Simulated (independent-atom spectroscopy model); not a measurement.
**YbZn₁₃: ion backscattering**

Material: YbZn₁₃, density 7.454 g/cm³ (from a DFT-relaxed cell). Calculated for a thin film: kinematic factor at the mean atomic weight, Rutherford cross section in the laboratory frame with L'Ecuyer screening, area = atoms × cross section. Energy loss, isotope splitting and nuclear resonances are left out, resolution is ideal, and atoms about as light as the ion give no peak.

Input settings:

```yaml
task: "rbs"
elements: ["Yb", "Zn"]
counts: [1, 13]
density: 7.454   # g/cm^3
ion: "He"
ion_energy: 2.0   # MeV
scattering_angle: 165   # deg
```

Conditions: 2 MeV ⁴He ions, scattering angle 165°.

```
energy (keV)  assignment  relative intensity  kinematic factor  cross section (b/sr)
        1572          Zn               100.0            0.7858                  1.19
        1826          Yb                41.7            0.9131                  6.47
```

Q: How do the shares of the listed intensity compare with the atomic fractions?

A: Zn: 70.6 % of the intensity, 92.9 % of the atoms; Yb: 29.4 % of the intensity, 7.1 % of the atoms. The Rutherford cross section grows roughly as Z².
